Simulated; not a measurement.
This cell of TiPbO$_{3}$ (cubic perovskite) is off equilibrium:

```yaml
crystal:
  lattice:
    - [3.96654, 0.00000, 0.00000]
    - [0.00000, 3.96654, 0.00000]
    - [0.00000, 0.00000, 3.96654]
  atoms:
    - { symbol: Pb, position: [0.00000, 0.00000, 0.99872] }
    - { symbol: Ti, position: [0.50000, 0.50000, 0.49209] }
    - { symbol: O, position: [0.00000, 0.50000, 0.51270] }
    - { symbol: O, position: [0.50000, 0.50000, 0.01479] }
    - { symbol: O, position: [0.50000, 0.00000, 0.51270] }
```

These are PBE (plane waves to 420 eV, PAW, scalar-relativistic) values and carry that method's errors. k mesh 8×8×8 (Γ-centred), fixed occupations. Compression counts positive. Spin-orbit coupling is left out, though Pb is heavy. The PAW data are the program's earlier set. This is a high-temperature form of TiPbO3. TiPbO3 is run without spin polarisation. TiPbO3 was relaxed with its symmetry unable to fall.

Question: Predict the force on every atom, in eV/Å.

Answer: 
| atom | Fx | Fy | Fz |
|---|---|---|---|
| Pb1 | 0.000 | 0.000 | -0.147 |
| Ti2 | 0.000 | 0.000 | -0.076 |
| O3 | 0.000 | 0.000 | 0.096 |
| O4 | 0.000 | 0.000 | 0.031 |
| O5 | 0.000 | 0.000 | 0.096 |

Question: What is the stress tensor (GPa)?

Answer: 
```
    0.2      0.0      0.0
    0.0      0.2      0.0
    0.0      0.0      1.1
```
The pressure, a third of the trace, is 0.5 GPa.

(A displaced cell: forces are minus the slopes of the energy, force constants its curvatures, and phonons follow from these.)
